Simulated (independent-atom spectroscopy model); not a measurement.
## Microprobe k-ratios of KP

Material: KP, density 2.109 g/cm³ (from a cell in the Crystallography Open Database). Simulated microprobe data: single-scattering Monte Carlo (8000 tracks, Dirac elastic cross sections, Joy-Luo stopping), k-ratios against notional pure-element standards, absorption on the way out, no fluorescence or Coster-Kronig feeding. H to Be give no line.

Beam 15 keV at normal incidence, take-off angle 40°.

| line | mass share (%) | k-ratio | k / mass fraction | escaping fraction | mean depth (nm) |
| --- | --- | --- | --- | --- | --- |
| K Kα | 55.8 | 0.515 | 0.92 | 0.89 | 770 |
| P Kα | 44.2 | 0.425 | 0.96 | 0.88 | 830 |

Run: 0.71 s of CPU time on 1 thread of Intel(R) Xeon(R) Processor @ 2.60GHz (shared host), peak memory 0.87 GiB. The time includes the standards where they had not yet been cached.
